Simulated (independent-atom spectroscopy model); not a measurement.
YInNi: neutron scattering length density

Material: YInNi, density 7.25 g/cm³ (from a DFT-relaxed cell). Calculated from tabulated bound coherent scattering lengths (real part) and cross sections, with absorption scaled as 1/v; nuclear scattering only. The compound holds a resonant absorber, so the scattering length and the 1/v rule are uncertain.

Wavelength 4.75 Å.

```
Scattering length density                                : 3.68 × 10⁻⁶ Å⁻²
Absorption coefficient                                   : 8.77 cm⁻¹
Incoherent coefficient                                   : 0.0980 cm⁻¹
N × coherent cross section (no crystal structure)        : 0.382 cm⁻¹
1/e length, absorption and incoherent                    : 1.13 mm
X-ray scattering length density at Cu Kα (rₑNΣf₁, Henke) : 52.9 × 10⁻⁶ Å⁻²
```
